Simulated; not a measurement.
Starting cell, W$_{2}$C (CdI2 type, space group P-3m1):

```yaml
crystal:
  lattice:
    - [6.01767, 0.00000, 0.00000]
    - [-1.50442, 2.60573, 0.00000]
    - [0.00000, 0.00000, 4.62296]
  atoms:
    - { symbol: C, position: [0.00000, 0.00000, 0.00000] }
    - { symbol: C, position: [0.50000, 0.00000, 0.00000] }
    - { symbol: W, position: [0.16667, 0.66667, 0.25550] }
    - { symbol: W, position: [0.66667, 0.66667, 0.25550] }
    - { symbol: W, position: [0.33333, 0.33333, 0.74450] }
    - { symbol: W, position: [0.83333, 0.33333, 0.74450] }
```

Scan: atom 4 (W, nearest neighbour C at 2.101 Å; its periodic images, 3.0 Å or more away, move with it) is displaced along Cartesian [110], direction (0.707, 0.707, 0.000) in Cartesian axes, by s. The other atoms stay.

Computed with PBEsol-D3(BJ) (plane waves to 420 eV, PAW, scalar-relativistic). k mesh 7×14×8 (Γ-centred), Fermi-Dirac smearing 0.05 eV. Left out: 3 of 11 points, with atoms too close for the PAW data. With partly filled bands, energies and forces of such displacements shift with the k mesh and the smearing. The small force at s = 0 is such an artefact: the cell was relaxed on a denser mesh (18×18×10 for the 3-atom cell), where its forces vanish. F⊥ is the part of the force across the line. Spin-orbit coupling is left out, though W is heavy. W2C is run without spin polarisation. W2C was placed on the CdI2 prototype, with W on the iodine sites; this ordering of the carbon atoms has been reported for W2C, beside others. W2C was relaxed with its symmetry unable to fall.

```json
[
 {"s (Å)": "-0.504", "|F⊥| (eV/Å)": "3.986"},
 {"s (Å)": "-0.378", "|F⊥| (eV/Å)": "…"},
 {"s (Å)": "-0.252", "|F⊥| (eV/Å)": "1.097"},
 {"s (Å)": "-0.126", "|F⊥| (eV/Å)": "0.313"},
 {"s (Å)": "0.000", "|F⊥| (eV/Å)": "0.056"},
 {"s (Å)": "0.126", "|F⊥| (eV/Å)": "…"},
 {"s (Å)": "0.252", "|F⊥| (eV/Å)": "1.656"},
 {"s (Å)": "0.378", "|F⊥| (eV/Å)": "3.837"}
]
```

Problem. What belongs in the gaps?

Solution. 
- -0.378, |F⊥| (eV/Å): 2.365
- 0.126, |F⊥| (eV/Å): 0.458

(A displaced cell: forces are minus the slopes of the energy, force constants its curvatures, and phonons follow from these.)
